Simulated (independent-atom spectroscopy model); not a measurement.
Model calculation of the specular X-ray reflectivity by Parratt recursion with Névot-Croce roughness and Henke factors; no beam divergence or background; θ is the grazing angle of incidence, not 2θ. Photon energy 8047.8 eV (λ = 1.5406 Å).

Question: A film of HfN lies on GaAs (density 5.32 g/cm³, roughness 0.17 nm). What thickness, density and surface roughness give this curve?

```
θ (°)  log₁₀ R
 0.09    -0.01
 0.13    -0.02
 0.17    -0.03
 0.21    -0.04
 0.25    -0.05
 0.29    -0.06
 0.33    -0.07
 0.37    -0.10
 0.41    -0.16
 0.45    -0.38
 0.49    -0.88
 0.53    -1.02
 0.57    -1.74
 0.61    -1.37
 0.65    -1.68
 0.69    -2.48
 0.73    -1.91
 0.77    -1.97
 0.81    -2.79
 0.85    -2.71
 0.89    -2.31
 0.93    -2.57
 0.97    -3.85
 1.01    -3.01
 1.05    -2.72
 1.09    -3.04
 1.13    -4.99
 1.17    -3.38
 1.21    -3.09
 1.25    -3.39
 1.29    -4.84
 1.33    -3.76
 1.37    -3.44
 1.41    -3.67
 1.45    -4.55
 1.49    -4.11
 1.53    -3.76
 1.57    -3.90
 1.61    -4.46
 1.65    -4.39
```

Answer: The curve was made with thickness 25.4 nm, density 12.4 g/cm³ and roughness 0.84 nm. In a fit the fringe spacing fixes the thickness, the fringe contrast, and the critical angle where the film's is the higher one, the density, and the decay at high angle the roughness. Three successive clear minima on this grid, from 1.29° to 1.61°, give λ/(2Δsin θ) ≈ 28 nm without a refraction correction.
